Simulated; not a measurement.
A geometry of ZnCu away from equilibrium: step 12 of the relaxation of a randomly generated symmetric cell of ZnCu (space group No. 139). These are PBE (plane waves to 420 eV, PAW, scalar-relativistic) values and carry that method's errors. Γ-centred k-mesh 16×16×16 on the run's cell (coarser than for final values), Fermi–Dirac smearing 0.05 eV.

```xyz
2
Lattice="-1.6602 1.6602 2.6047 1.6602 -1.6602 2.6047 1.6602 1.6602 -2.6047" Properties=species:S:1:pos:R:3:forces:R:3 pbc="T T T" free_energy=-9943.515 pressure_GPa=8.4
Cu     0.0000     0.0000     0.0000    0.0000    0.0000    0.0000
Zn     0.0000     0.0000     2.6047    0.0000    0.0000    0.0000
```

Positions in Å, forces in eV/Å, free energy of the cell in eV (comparable only within this code, potentials and settings). Largest force: all forces are below 0.005 eV/Å; the geometry lies 0.05 eV/atom above the end of its relaxation.

No spin polarisation in the result.

The run could not lose the symmetry of its start, so the end can be a saddle point.

All atoms sit on sites fixed by symmetry, so only the cell could relax.

The end of the path is a generated cell of ZnCu: the first start was made by a random draw of sites in a space group, and the end was not matched to a known phase here, so it may be hypothetical. Known forms of ZnCu include space group No. 221.
